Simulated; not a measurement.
The relaxed structure here is a generated cell of ZrGe: the first start was made by placing the elements on the sites of a structure type, and the end was not matched to a known phase here, so it may be hypothetical.

A relaxed structure of ZrGe. Space group P6₃/mmc (No. 194), NiAs type. Calculation: r2SCAN (plane waves to 500 eV, PAW, scalar-relativistic).

Space group P6₃/mmc (No. 194); a = b = 3.825 Å, c = 6.782 Å, α = β = 90.00°, γ = 120.00°

```csv
atom,site,symmetry,x,y,z
Zr,2a,-3m.,0.0000,0.0000,0.0000
Ge,2c,-6m2,0.3333,0.6667,0.2500
```

| Quantity | Result |
|---|---|
| Volume per atom | 21.48 Å³ |
| Density | 6.33 g/cm³ |
| Band gap | no gap (metallic) |
| Density of states at the Fermi level | about 0.22 states/eV/atom (0.05 eV Fermi–Dirac broadening, 14×14×7 k-mesh) |
| Shortest distances | Ge–Zr 2.78 Å; Zr–Zr 3.39 Å |
| k-mesh | 14×14×7 |

Band energies at high-symmetry points (eV from the Fermi level; labels of this space group; no spin-orbit coupling), from −5 eV up to 1.8 eV:

```csv
point,energies
Γ,-4.83 -1.72 -1.72 -1.13 0.75 0.75 0.90 0.90 1.72
M,-4.54 -2.91 -2.04 -1.90 -1.28 -1.06 0.68 1.12
K,-3.66 -3.17 -3.17 -2.06 -2.06 -0.57 1.79
A,-2.61 -2.61 -0.86 -0.86 -0.86 -0.86 1.59 1.59 1.59 1.59
L,-3.84 -3.84 -1.72 -1.72 -1.02 -1.02 0.33 0.33
H,-3.16 -3.16 -2.37 -2.37 -2.02 -2.02 1.04 1.04
```

No spin polarisation in the result.

The run could not lose the symmetry of its start; a randomly shaken copy of 8 atoms returns to this structure.

All atoms sit on sites fixed by symmetry, so only the cell could relax.
